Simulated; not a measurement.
ZrS₂ (CdI2 type), relaxed with PBE (plane waves, PAW): a = b = 3.686 Å, c = 6.766 Å, α = β = 90.00°, γ = 120.00°.

```
Item            Result
--------------  ------
gap (eV)          1.14
ΔH_f (eV/atom)   -1.57
```

### Question
The same phase is relaxed and computed with r²SCAN in the same code. What are the cell and these values now?

### Answer
a = b = 3.691 Å, c = 6.099 Å, α = β = 90.00°, γ = 120.00°.

- gap (eV) = 1.37
- ΔH_f (eV/atom) = -1.80

Relaxed far from the usual cell of the phase: ZrS2, CdI2 type with PBE. Weakly bound layers, chains or molecules computed without a dispersion correction, so cells and soft constants are ill determined: ZrS2, CdI2 type with PBE; ZrS2, CdI2 type with r²SCAN. All cells were relaxed under the symmetry of their starts (and spin orders); stability against distortions was not tested throughout. Rows with no word on spin ran without spin polarisation. Scalar-relativistic: spin–orbit coupling is off unless named, which matters more the heavier the elements.

Potentials: the earlier of the program's two PAW sets. The files were generated under PBE; for other functionals the program regenerates the frozen cores, and for LDA and PBEsol the local potential too.

The program is a plane-wave DFT code.

Formation energies count from the lowest solids of the elements computed at the same level, not from gases.
